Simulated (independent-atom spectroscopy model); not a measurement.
## X-ray reflectivity of Al₂O₃ / CaF₂ / GaAs

Simulated: specular X-ray reflectivity by Parratt recursion with Névot-Croce roughness and Henke factors; no beam divergence or background; θ is the grazing angle of incidence, not 2θ. Photon energy 8047.8 eV; layers from the top.

| layer | density (g/cm³) | thickness (nm) | roughness of its top (nm) |
| --- | --- | --- | --- |
| Al₂O₃ | 3.41 | 11.1 | 0.65 |
| CaF₂ | 3.13 | 33.6 | 0.23 |
| GaAs | 5.32 | substrate | 0.25 |

(θ (°), log₁₀ R): (0.070, 0.00), (0.090, 0.00), (0.110, 0.00), (0.130, -0.01), (0.150, -0.01), (0.170, -0.01), (0.190, -0.01), (0.210, -0.02), (0.230, -0.02), (0.250, -0.06), (0.270, -0.74), (0.290, -0.25), (0.310, -0.64), (0.330, -0.67), (0.350, -1.54), (0.370, -1.60), (0.390, -1.28), (0.410, -1.60), (0.430, -2.66), (0.450, -2.03), (0.470, -1.81), (0.490, -2.11), (0.510, -2.97), (0.530, -2.41), (0.550, -2.11), (0.570, -2.25), (0.590, -2.82), (0.610, -2.91), (0.630, -2.45), (0.650, -2.41), (0.670, -2.72), (0.690, -3.41), (0.710, -3.06), (0.730, -2.75), (0.750, -2.84), (0.770, -3.37), (0.790, -3.99), (0.810, -3.24), (0.830, -3.07), (0.850, -3.30), (0.870, -4.12), (0.890, -3.79), (0.910, -3.29), (0.930, -3.25), (0.950, -3.59), (0.970, -4.31), (0.990, -3.76), (1.010, -3.42), (1.030, -3.45), (1.050, -3.86)

The reflectivity stays below one half from 0.31° on. Away from its ends the grid shows 9 minima deeper than 0.02 in log₁₀ R, and log₁₀ R is -3.9 at 1.05°.
